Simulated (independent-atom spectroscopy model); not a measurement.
## LaNiGe₂: electron backscattering and penetration

Material: LaNiGe₂, density 7.372 g/cm³ (from a DFT-relaxed cell). Monte Carlo simulation with 6000 electron tracks, free-atom Dirac elastic cross sections and the Joy-Luo stopping power; no straggling, secondaries or channelling.

Input settings:

```yaml
task: "sem"
elements: ["La", "Ni", "Ge"]
counts: [1, 1, 2]
density: 7.372   # g/cm^3
beam_energy: [3, 25, 50]   # keV
tilt: 60   # deg
```

Beam tilt 60° from the normal.

| beam (keV) | backscatter coefficient | mean exit energy / beam energy | depth holding 99 % of tracks (nm) | median deposition depth (nm) | radius holding 90 % of exits (nm) |
| --- | --- | --- | --- | --- | --- |
| 3 | 0.53 | 0.75 | 60 | 14 | 36 |
| 25 | 0.55 | 0.81 | 1700 | 440 | 990 |
| 50 | 0.57 | 0.81 | 5200 | 1400 | 3100 |

Run: 2.1 s of CPU time on 1 thread of Intel(R) Xeon(R) Processor @ 2.60GHz (shared host), peak memory 0.87 GiB.
